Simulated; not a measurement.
### Question
Monolayer Ti₂CH₂O₂ (M2XT2 MXene (fcc sites)-type, P-3m1 in the vacuum cell, 7 atoms) is relaxed with plane-wave PAW r²SCAN+D4. What in-plane lattice and thickness result?

### Answer
a = 3.047 Å; 6.74 Å between the outermost nuclei.

Electronic character: metallic. Work function: 1.95 eV. Bader charges: H +0.52, O -1.31, Ti +1.81, C -2.03 e.

The layer was typed in or built on a layer type; whether it exists free-standing was not checked. The cell was relaxed with r²SCAN+D4 under the symmetry of its start; its stability against distortions is not shown here. The run is not spin-polarised. Without spin polarisation and U, an open-shell compound can come out a false metal.

Potentials: the later of the program's two PAW sets.
